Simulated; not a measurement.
BeF2:
```
BeF2
1.0
    4.68159     0.00000     0.00000
   -2.34080     4.05438     0.00000
    0.00000     0.00000     5.14045
Be F
3 6
Direct
  0.46306   0.00000   0.33333
  0.00000   0.46306   0.66667
  0.53694   0.53694   0.00000
  0.41264   0.27874   0.22263
  0.72126   0.13391   0.55597
  0.86609   0.58736   0.88930
  0.27874   0.41264   0.77737
  0.13391   0.72126   0.44403
  0.58736   0.86609   0.11070
```

Relaxed with r²SCAN. Special points in fractions of this cell's reciprocal vectors: Γ (0.000, 0.000, 0.000); M (0.500, 0.000, 0.000); K (0.333, 0.333, 0.000); A (0.000, 0.000, 0.500); L (0.500, 0.000, 0.500); H (0.333, 0.333, 0.500).

Task: List the band energies nearest the valence-band maximum at these points for DFT-r²SCAN with PAW potentials.

Result: In eV from the valence-band maximum; about four levels below and three above (degenerate sets whole), none deeper than 8.9 eV; points with the same levels are listed once.

```
k                                below              above
-  -----------------------------------  -----------------
Γ  -0.53 -0.53 -0.53 -0.50 -0.13 -0.13   9.43 14.28 14.28
M              -0.48 -0.35 -0.16 -0.03  12.06 12.17 14.61
K         -0.59 -0.59 -0.22 -0.22 0.00  12.74 12.74 12.74
A              -0.68 -0.21 -0.21 -0.07  11.26 11.26 14.67
L              -0.53 -0.49 -0.30 -0.06  13.15 13.27 13.35
H        -0.54 -0.54 -0.38 -0.29 -0.29  13.54 13.54 13.70
```

Space group P3_121. The workflow started from a Materials Project entry (that database holds measured and hypothetical structures alike); the Crystallography Open Database files this formula in space group No. 152, but the cells were not matched. Its standing as an ambient phase is unchecked. The r²SCAN relaxation kept the symmetry of its start; its stability against distortions is not shown here.

Potentials: the earlier of the program's two PAW sets. The files were generated under PBE; for other functionals the program regenerates the frozen cores, and for LDA and PBEsol the local potential too.
